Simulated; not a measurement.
Consider the following.

ZrRh$_{3}$:
Space group I4/mmm (No. 139); a = 3.935 Å, b = 3.935 Å, c = 7.761 Å, α = 90.00°, β = 90.00°, γ = 90.00°

| atom | site | symmetry | x | y | z |
|---|---|---|---|---|---|
| Rh | 2b | 4/mmm | 0.0000 | 0.0000 | 0.5000 |
| Rh | 4d | -4m2 | 0.0000 | 0.5000 | 0.2500 |
| Zr | 2a | 4/mmm | 0.0000 | 0.0000 | 0.0000 |
(The calculation used a cell of 4 atoms; values per cell refer to that cell.)

This is the PBEsol-relaxed structure.

### Question
All from DFT-PBEsol with PAW potentials, unless another level is named. Estimate the density of states at the Fermi level.

### Answer
0.98 states/eV per atom (mean over ±0.08 eV).

### Question
Give the formation energy from the elements (no fitted shifts).

### Answer
-0.56 eV/atom.

### Question
Predict the gap with spin–orbit coupling.

### Answer
none (metallic).

A made-up cell: these elements were put on the sites of a structure type; neither database checked (COD, Materials Project) lists it. COD files the formula under space group No. 221, so this cell is another polymorph or a model. Its standing as an ambient phase is unchecked. The cell was relaxed with PBEsol under the symmetry of its start; of distortions, only those at the zone centre were tested. No spin polarisation was allowed. Axis ratios of metals converge slowly with the k-mesh, so a and c are less sure than the volume. The references are the lowest solids computed at this level, not always the standard phases. Spin–orbit coupling is left out wherever it is not named.

Potentials: the earlier of the program's two PAW sets. The files were generated under PBE; for other functionals the program regenerates the frozen cores, and for LDA and PBEsol the local potential too.
